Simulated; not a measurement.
TiO$_{2}$ (anatase)

```yaml
crystal:
  lattice:
    - [-1.88485, 1.88485, 4.77607]
    - [1.88485, -1.88485, 4.77607]
    - [1.88485, 1.88485, -4.77607]
  atoms:
    - { symbol: Ti, position: [0.75000, 0.25000, 0.50000] }
    - { symbol: Ti, position: [0.00000, 0.00000, 0.00000] }
    - { symbol: O, position: [0.95752, 0.45752, 0.50000] }
    - { symbol: O, position: [0.79248, 0.79248, 0.00000] }
    - { symbol: O, position: [0.54248, 0.04248, 0.50000] }
    - { symbol: O, position: [0.20752, 0.20752, 0.00000] }
```

The volume is varied about the relaxed value V₀ at fixed cell shape. The atoms relax within the cell's symmetry.

Calculation: PBEsol (plane waves to 420 eV, PAW, scalar-relativistic). k mesh 12×12×12 (Γ-centred), Fermi-Dirac smearing 0.05 eV. E stands for the smeared free energy. Compression counts positive. With the shape held, the modulus is that of even scaling; a crystal free to change shape is softer. The relaxation of TiO2 began in C2/c and ended in this group. TiO2 is run without spin polarisation. TiO2 was relaxed with its symmetry unable to fall. ΔE is measured from the relaxed starting cell.

```csv
V (Å³/atom),ΔE (meV/atom)
10.633,28.7
10.803,15.7
10.973,6.8
11.142,1.6
11.312,0.0
11.482,1.5
11.651,6.1
11.821,withheld
11.991,23.0
```

**Question.** Fit a third-order Birch-Murnaghan form (E₀, V₀, B₀, B₀′ free) to the given rows and predict ΔE at V = 11.821.

**Answer.** Least squares on the 8 given rows: ΔE = E₀ + (9V₀B₀/16)·y²·[2 + (B₀′ − 4)y], y = (V₀/V)^(2/3) − 1, with V₀ = 11.312 Å³/atom, B₀ = 201.5 GPa (160.2 GPa = 1 eV/Å³; the term in eV is multiplied by 1000), B₀′ = 4.47, E₀ = -0.01 meV/atom; root-mean-square residual 0.04 meV/atom. At 11.821 the fit gives 13.3 meV/atom; the calculation gives 13.3 meV/atom, the same to the digits shown. For the pressure the fit gives -8.0 GPa against the computed -8.0 GPa.

(A scan under strain: stresses follow from slopes of the energy per volume, elastic moduli from its curvatures.)
